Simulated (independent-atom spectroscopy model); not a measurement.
Simulated microprobe data: single-scattering Monte Carlo (8000 tracks, Dirac elastic cross sections, Joy-Luo stopping), k-ratios against notional pure-element standards, absorption on the way out, no fluorescence or Coster-Kronig feeding. H to Be give no line.

Question: At 25 keV and take-off angle 40° a compound of density 3.839 g/cm³ gives the k-ratios Pr Lα 0.702, Mg Kα 0.0613. It holds only these elements. What is its simplest formula?

Answer: The composition follows by iterating the matrix correction: PrMg₂, with mass fractions Pr 74.3 %, Mg 25.7 %. The matrix corrections, mass fraction over k-ratio, are Pr 1.06, Mg 4.19; the escaping fractions of the generated X-rays are Pr 0.87, Mg 0.14.

Run: 1.1 s of CPU time on 1 thread of Intel(R) Xeon(R) Processor @ 2.60GHz (shared host), peak memory 0.87 GiB. The time includes the standards where they had not yet been cached.
